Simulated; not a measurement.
An input:

Input:
```yaml
crystal:
  lattice:
    - [-1.9453474091, 1.9453474091, 4.0145785579]
    - [1.9453474091, -1.9453474091, 4.0145785579]
    - [1.9453474091, 1.9453474091, -4.0145785579]
  atoms:
    - { symbol: Pt, position: [0.75, 0.25, 0.5] }
    - { symbol: Pt, position: [0.25, 0.75, 0.5] }
    - { symbol: Pt, position: [0.5, 0.5, 0.0] }
    - { symbol: W, position: [0.0, 0.0, 0.0] }
kpoints:
  mp_grid: { grid: [15, 15, 15] }
hamiltonian:
  xc: r2scan
  pseudopotentials: { kind: paw }
scf:
  occupations: { method: gaussian, width: 0.1 }
relax:
  f_tol: 0.002
  max_steps: 60
  cell: { stress_tol: 0.015 }
output: { eigenvalues: true }
```

**Question.** How many symmetry operations and irreducible k-points will the run report?

**Answer.** 16 operations, 288 of 3375 k-points.

**Question.** With a cutoff of 500 eV, how many plane waves at Γ?

**Answer.** 1535.

It took around 6 core-minutes (rough) on shared server cores.

Space group I4/mmm. The first step of the workflow began from a Materials Project structure, measured or hypothetical; the Crystallography Open Database copy checked does not list it. Whether it is the stable phase at ambient conditions was not checked. The cell was relaxed with r²SCAN under the symmetry of its start; its stability against distortions is not shown here. The run is not spin-polarised. Scalar-relativistic: spin–orbit coupling is off unless named, which matters more the heavier the elements.

Potentials: the later of the program's two PAW sets.

The program is a plane-wave DFT code.
